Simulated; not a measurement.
Input:

Al$_{2}$O$_{3}$:
```cif
data_Al32O48
_chemical_formula_sum 'Al32 O48'
_space_group_name_H-M_alt 'Ia-3'
_space_group_IT_number 206
_space_group_name_Hall '-I 2b 2c 3'
_cell_length_a 8.88571
_cell_length_b 8.88571
_cell_length_c 8.88571
_cell_angle_alpha 90.000
_cell_angle_beta 90.000
_cell_angle_gamma 90.000
loop_
_atom_site_label
_atom_site_type_symbol
_atom_site_symmetry_multiplicity
_atom_site_Wyckoff_symbol
_atom_site_fract_x
_atom_site_fract_y
_atom_site_fract_z
_atom_site_occupancy
Al1 Al 8 b 0.25000 0.25000 0.25000 1
Al2 Al 24 d 0.00000 0.25000 0.46225 1
O1 O 48 e 0.11087 0.34030 0.11387 1
```
(The calculation used a cell of 40 atoms; values per cell refer to that cell.)

This is the r²SCAN-relaxed structure.

### Question
All from the unnamed program at the r²SCAN level (PAW), unless another level is named. Give the static dielectric constant ε0 (ions relaxed, cell fixed).

### Answer
9.53.

### Question
Predict the Born charges (a third of the trace).

### Answer
Al +2.93, O -1.95 e.

### Question
What about the Bader charges?

### Answer
Al +2.59, O -1.73 e.

### Question
And the electronic dielectric constant ε∞ (DFPT)?

### Answer
3.04.

The cell is a constructed one: a structure type filled with these elements; the Crystallography Open Database copy checked does not list it. It is not the phase usual at ambient conditions (space group No. 167). Symmetry was held in the r²SCAN relaxation; of distortions, only those at the zone centre were tested.

Potentials: the later of the program's two PAW sets.
